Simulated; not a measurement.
Q: Mn (fcc (Cu type), space group No. 225) is relaxed with plane-wave PAW PBEsol. What lattice parameters of the conventional cell result?

A: a = 3.460 Å.

Space group Fm-3m (fcc (Cu type)). This is a known high-temperature phase of the composition, computed here at zero pressure and temperature. Symmetry was held in the PBEsol relaxation; whether a distortion lowers the energy is not shown. The workflow began spin-polarised and lost its moments.

Potentials: the later of the program's two PAW sets.
